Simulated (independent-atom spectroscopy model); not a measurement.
**Electron backscattering and penetration of LiMnP₂O₈**

Material: LiMnP₂O₈, density 2.749 g/cm³ (from a DFT-relaxed cell). Monte Carlo simulation with 6000 electron tracks, free-atom Dirac elastic cross sections and the Joy-Luo stopping power; no straggling, secondaries or channelling.

Beam tilt 0° from the normal.

```
beam (keV)  backscatter coefficient  mean exit energy / beam energy  depth holding 99 % of tracks (nm)  median deposition depth (nm)  radius holding 90 % of exits (nm)
         2                     0.16                            0.63                                 69                            25                                 37
        25                     0.14                            0.59                               4700                          1800                               3000
        50                     0.13                            0.59                              16000                          6100                               9400
```

Run: 1.5 s of CPU time on 1 thread of Intel(R) Xeon(R) Processor @ 2.60GHz (shared host), peak memory 0.87 GiB.
